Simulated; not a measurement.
InSb:
```xyz
8
Lattice="4.6028 0.0000 0.0000 -2.3014 3.9862 0.0000 0.0000 0.0000 15.0936" Properties=species:S:1:pos:R:3 pbc="T T T"
In     2.3014     1.3287    15.0922
Sb     2.3014     1.3287     2.8330
In     0.0000     0.0000     3.7786
Sb     0.0000     0.0000     6.5967
In     0.0000     2.6575     7.5454
Sb     0.0000     2.6575    10.3799
In     0.0000     0.0000    11.3254
Sb     0.0000     0.0000    14.1435
```

This is the PBEsol-relaxed structure.

Question: All from PBEsol (plane waves, PAW), unless another level is named. Give the electronic character.

Answer: no gap, with almost no states at the Fermi level (zero-gap or semimetallic).

Question: Predict the HSE06 gap on the PBEsol cell.

Answer: 0.42 eV (a hybrid on a coarse mesh can open a false gap in a semimetal).

Question: What about the gap with spin–orbit coupling?

Answer: none (metallic).

Space group P6_3mc. The start of the workflow was typed in or built on a structure type; neither database checked (COD, Materials Project) lists it. It is not the phase usual at ambient conditions (space group No. 216). The cell was relaxed with PBEsol under the symmetry of its start; of distortions, only those at the zone centre were tested. Spin–orbit coupling is left out wherever it is not named.

Potentials: the earlier of the program's two PAW sets. The files were generated under PBE; for other functionals the program regenerates the frozen cores, and for LDA and PBEsol the local potential too.
